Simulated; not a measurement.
CdO (rock salt, Fm-3m) at seven volumes, plane-wave PAW PBE, scaled uniformly. One row is withheld.

```csv
V (Å³/atom),P (GPa)
12.328,14.85
12.735,?
13.141,4.11
13.547,-0.01
13.954,-3.48
14.360,-6.39
14.767,-8.83
```

Q: Fit the shown pressures and predict the withheld one.

A: P = (3/2)B₀(x^(7/2) − x^(5/2))[1 + (3/4)(B′ − 4)(x − 1)] with x = (V₀/V)^(2/3). Least squares on the six rows gives V₀ = 13.546 Å³/atom, B₀ = 126 GPa, B′ = 4.78. At V = 12.735, x = 1.0420 and P = 9.02 GPa. The run itself gave 9.01 GPa.

The PBE relaxation started from a rhombohedral α-GeTe-type cell and ended in cubic rock salt. The volume moved by 16 % from the start of the relaxation.

Potentials: the later of the program's two PAW sets.
